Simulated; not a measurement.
Input:

Input:
```yaml
crystal:
  lattice:
    - [6.4543871141, 0.0, 0.0]
    - [0.0, 4.0367453211, 0.0]
    - [0.0, 0.0, 6.8860742824]
  atoms:
    - { symbol: Mg, position: [0.0031932433, 0.25, 0.3118687595] }
    - { symbol: Mg, position: [0.9968067567, 0.75, 0.6881312405] }
    - { symbol: Mg, position: [0.4968067567, 0.75, 0.8118687595] }
    - { symbol: Mg, position: [0.5031932433, 0.25, 0.1881312405] }
    - { symbol: Ni, position: [0.3469712348, 0.25, 0.5553005037] }
    - { symbol: Ni, position: [0.6530287652, 0.75, 0.4446994963] }
    - { symbol: Ni, position: [0.1530287652, 0.75, 0.0553005037] }
    - { symbol: Ni, position: [0.8469712348, 0.25, 0.9446994963] }
    - { symbol: Ge, position: [0.2094515608, 0.25, 0.8817197767] }
    - { symbol: Ge, position: [0.7905484392, 0.75, 0.1182802234] }
    - { symbol: Ge, position: [0.2905484392, 0.75, 0.3817197767] }
    - { symbol: Ge, position: [0.7094515608, 0.25, 0.6182802233] }
kpoints:
  mp_grid: { grid: [7, 10, 6] }
hamiltonian:
  xc: r2scan
  pseudopotentials: { kind: paw }
scf:
  occupations: { method: gaussian, width: 0.05 }
relax:
  f_tol: 0.01
  max_steps: 60
  cell: { stress_tol: 0.015 }
output: { eigenvalues: true }
```

Output (shortened):

```
Pseudopotential: Mg, paw, valence charge 10
Pseudopotential: Ni, paw, valence charge 18
Pseudopotential: Ge, paw, valence charge 14
Functional definition: r2SCAN
Crystal: 12 atoms, lattice volume = 179.415 Å³
Basis set: ecut = 500 eV, 4585 PW (Γ), exchange–correlation on 192×120×216 points (64 copies of the dense FFT grid, shifted against one another)
Bands: 101, of which v1, the nominal top of the filled ones, is band 84 counted from 1 (83 counted from 0)
Symmetry: 8 space group operations
Space group: Pnma (ITA 62), of the structure as read, at distance tolerance 5.6e-5 Å
k-points: 96 of 420
SCF 1 converged in 11 iterations: F = -48302.767837 eV  dr2 = 1.28e-8
relax step   1: F+E_penalty+E_count = -48302.76783734 eV  Δ(F+E_penalty+E_count) = +0.000e0 eV  max|allowed force component| = 3.248e-2 eV/Å  Δτ_max = 0.0000 Å  P =  0.000 GPa  Ω = 179.415 Å³  (11 SCF iters, dr2 threshold 1.00e-7 eV, accepted)
Crystal: 12 atoms, lattice volume = 179.296 Å³
SCF 2 converged in 7 iterations: F = -48302.769080 eV  dr2 = 1.12e-7
relax step   2: F+E_penalty+E_count = -48302.76908010 eV  Δ(F+E_penalty+E_count) = -1.243e-3 eV  max|allowed force component| = 1.777e-2 eV/Å  Δτ_max = 0.0057 Å  P = +0.033 GPa  Ω = 179.296 Å³  energy of the carried Pulay correction = +7.155e-5 eV  (7 SCF …
Crystal: 12 atoms, lattice volume = 179.394 Å³
SCF 3 converged in 7 iterations: F = -48302.769264 eV  dr2 = 1.98e-8
relax step   3: F+E_penalty+E_count = -48302.76926377 eV  Δ(F+E_penalty+E_count) = -1.837e-4 eV  max|allowed force component| = 1.120e-2 eV/Å  Δτ_max = 0.0031 Å  P = -0.016 GPa  Ω = 179.394 Å³  energy of the carried Pulay correction = +1.238e-5 eV  (7 SCF …
Crystal: 12 atoms, lattice volume = 179.328 Å³
SCF 4 converged in 8 iterations: F = -48302.769376 eV  dr2 = 4.76e-9
relax step   4: F+E_penalty+E_count = -48302.76937626 eV  Δ(F+E_penalty+E_count) = -1.125e-4 eV  max|allowed force component| = 1.626e-3 eV/Å  Δτ_max = 0.0029 Å  P = +0.027 GPa  Ω = 179.328 Å³  energy of the carried Pulay correction = +5.239e-5 eV  (8 SCF …
Crystal: 12 atoms, lattice volume = 179.386 Å³
SCF 5 converged in 8 iterations: F = -48302.769347 eV  dr2 = 2.65e-10
relax step   5: F+E_penalty+E_count = -48302.76934699 eV  Δ(F+E_penalty+E_count) = +2.927e-5 eV  max|allowed force component| = 1.464e-3 eV/Å  Δτ_max = 0.0006 Å  P = -0.013 GPa  Ω = 179.386 Å³  energy of the carried Pulay correction = +1.709e-5 eV  (8 SCF …
Crystal: 12 atoms, lattice volume = 179.368 Å³
SCF 6 converged in 8 iterations: F = -48302.769360 eV  dr2 = 9.75e-11
relax step   6: F+E_penalty+E_count = -48302.76935954 eV  Δ(F+E_penalty+E_count) = -1.255e-5 eV  max|allowed force component| = 1.114e-4 eV/Å  Δτ_max = 0.0002 Å  P = +0.000 GPa  Ω = 179.368 Å³  energy of the carried Pulay correction = +2.792e-5 eV  (8 SCF …
Crystal: 12 atoms, lattice volume = 179.368 Å³
SCF 7 converged in 7 iterations: F = -48302.769317 eV  dr2 = 7.56e-13
relax step   7: F+E_penalty+E_count = -48302.76931700 eV  Δ(F+E_penalty+E_count) = +4.254e-5 eV  max|allowed force component| = 1.144e-4 eV/Å  Δτ_max = 0.0000 Å  P = +0.000 GPa  Ω = 179.368 Å³  stress off target by 1.51e-3 GPa  SCF on the basis re-selected at …
SCF converged after 7 iterations
Free energy (F): -48302.769317 eV
Harris-Foulkes:  -48302.769317 eV  (|F-HF|=2.91e-11)
Internal energy: -48302.763949 eV  (E = F + TS)
E sigma→0 (E₀):  -48302.766633 eV
Entropy (-TS):   -0.005368 eV (-0.447 meV/atom)
Fermi energy:    12.193396 eV
--- Per-component energies (eV) ---
  E_band       = -3307.463696
  E_kinetic    = 1892.674161
  E_local      = -31858.709398  (includes V_loc(G=0)·N_el)
  E_nonlocal   = 4633.951217
  E_hartree    = 13306.265200
  E_xc         = -705.918601
  E_vxc        = -907.760987  (∫ρ·V_xc dr)
  E_paw        = -15910.922880  (= ΣΔE_a)
  E_vpaw       = -3742.362778  (= ΣTr[D̂ρ^β])
  E_aug_tail   = 0.001000  (compensation charges beyond the density's cutoff)
  E_vtau       = 62.212597  (kinetic-family band-sum trace: ∫τ·v_τ [+ j·A + Jᵃ·Aᵃ] dr)
  E_ewald      = -19654.456478
  E_core_change = -5.648170  (= ΣΔE_core)
  E_smearing   = -0.005368  (= −TS)
  E_closure    =  0.000000  (closes the sum)
  Σ components = -48302.769317   (vs F -48302.769317, Δ=0.00e0)
--- Forces (eV/Å), atoms counted from 1 ---
  atom   1  Mg     0.00005932     0.00000000    -0.00007699
  atom   2  Mg    -0.00005932     0.00000000     0.00007699
  atom   3  Mg    -0.00005932     0.00000000    -0.00007699
  atom   4  Mg     0.00005932     0.00000000     0.00007699
  atom   5  Ni    -0.00001217     0.00000000     0.00010160
  atom   6  Ni     0.00001217     0.00000000    -0.00010160
  atom   7  Ni     0.00001217     0.00000000     0.00010160
  atom   8  Ni    -0.00001217     0.00000000    -0.00010160
  atom   9  Ge     0.00011436     0.00000000    -0.00010398
  atom  10  Ge    -0.00011436     0.00000000     0.00010398
  atom  11  Ge    -0.00011436     0.00000000    -0.00010398
  atom  12  Ge     0.00011436     0.00000000     0.00010398
  max |Σ_I F_I| component: 2.60e-18 eV/Å
--- Stress (GPa, compression-positive) ---
       -0.000011       0.000000       0.000000
        0.000000       0.001514       0.000000
        0.000000       0.000000      -0.000942
  P = ⅓ Tr σ = 0.0002 GPa (0.002 kbar)
--- Band table (eV; the first three rows and the last of 96) ---
  k-point 0: bands = ["-94.7483", "-94.7482", "-94.7471", "-94.7471", "-66.7767", "-66.7762", "-66.7761", "-66.7756", "-53.7604", "-53.7604", "-53.7580", "-53.7580", "-53.6782", "-53.6781", "-53.6701", "-53.6701", "-53.6079", "-53.6077", "-53.6028", …
  k-point 1: bands = ["-94.7483", "-94.7482", "-94.7471", "-94.7471", "-66.7767", "-66.7763", "-66.7760", "-66.7756", "-53.7604", "-53.7604", "-53.7580", "-53.7580", "-53.6782", "-53.6782", "-53.6701", "-53.6701", "-53.6079", "-53.6077", "-53.6028", …
  k-point 2: bands = ["-94.7482", "-94.7482", "-94.7471", "-94.7471", "-66.7766", "-66.7764", "-66.7758", "-66.7756", "-53.7604", "-53.7604", "-53.7580", "-53.7580", "-53.6782", "-53.6782", "-53.6701", "-53.6701", "-53.6078", "-53.6077", "-53.6028", …
  k-point 95: bands = ["-94.7477", "-94.7477", "-94.7477", "-94.7477", "-66.7761", "-66.7761", "-66.7760", "-66.7760", "-53.7592", "-53.7592", "-53.7592", "-53.7592", "-53.6745", "-53.6745", "-53.6745", "-53.6745", "-53.6051", "-53.6051", "-53.6051", …
--- Relaxed structure (6 steps of the walk, 6 accepted, 1 SCFs on fresh bases) ---
  F+E_penalty+E_count = -48302.76931700 eV   max|allowed force component| = 1.144e-4 eV/Å   (the final SCF, on the basis selected at the relaxed cell)
  cell:  # Å, volume = 179.3683 Å³
    - [6.444154546214132, 0.0, 0.0]
    - [0.0, 4.046004662689974, 2.9822247192766393e-19]
    - [0.0, 5.087222331418337e-19, 6.879443577303306]
  atoms:
    - { symbol: Mg, position: [0.0034285990447423596, 0.24999999999999997, 0.3111631630456749] }
    - { symbol: Mg, position: [0.996571400955258, 0.7500000000000001, 0.6888368369543252] }
    - { symbol: Mg, position: [0.49657140095525765, 0.7500000000000001, 0.8111631630456748] }
    - { symbol: Mg, position: [0.5034285990447424, 0.24999999999999997, 0.1888368369543251] }
    - { symbol: Ni, position: [0.34547913730439433, 0.24999999999999997, 0.5557699666803109] }
    - { symbol: Ni, position: [0.6545208626956057, 0.7500000000000001, 0.4442300333196892] }
    - { symbol: Ni, position: [0.15452086269560567, 0.7500000000000001, 0.055769966680310756] }
    - { symbol: Ni, position: [0.8454791373043944, 0.24999999999999997, 0.9442300333196892] }
    - { symbol: Ge, position: [0.2093060859554279, 0.24999999999999997, 0.882985984702832] }
    - { symbol: Ge, position: [0.7906939140445719, 0.7500000000000001, 0.11701401529716794] }
    - { symbol: Ge, position: [0.2906939140445721, 0.7500000000000001, 0.3829859847028321] }
    - { symbol: Ge, position: [0.7093060859554282, 0.24999999999999997, 0.617014015297168] }
```

Cost: very roughly 30 core-minutes on shared cores.

The first step of the workflow began from a Materials Project structure, measured or hypothetical; the Crystallography Open Database files this formula in space group No. 62, but the cells were not matched. Whether it is the stable phase at ambient conditions was not checked. Symmetry was held in the r²SCAN relaxation; whether a distortion lowers the energy is not shown. No spin polarisation was allowed. Scalar-relativistic: spin–orbit coupling is off unless named, which matters more the heavier the elements.

Potentials: the later of the program's two PAW sets.

The program is a plane-wave DFT code.
